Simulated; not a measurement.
Simulated powder pattern, Fe Kα, λ = 1.93735 Å (kinematic, ideal powder, no thermal factors, no anomalous dispersion; the 30 strongest lines at most, above 1 %, up to 2θ = 90°):

| 2θ (°) | I/Imax (%) |
|---|---|
| 33.00 | 100 |
| 38.29 | 25 |
| 55.27 | 53 |
| 65.89 | 43 |
| 69.23 | 6.5 |
| 81.98 | 8.8 |

The pattern belongs to a structure relaxed with the unnamed program at the r²SCAN level (PAW).

Pick the material that matches.
A. LaB6, Pm-3m (La on 1a, B on 6f)
B. InP, zinc blende
C. Si3N4, Fd-3m (Si on 16c, Si on 8b, N on 32e)

B, InP, zinc blende

Give the lattice parameters.

a = 5.907 Å.

Space group F-43m (zinc blende). The r²SCAN relaxation kept the symmetry of its start; of distortions, only those at the zone centre were tested.

Potentials: the earlier of the program's two PAW sets.
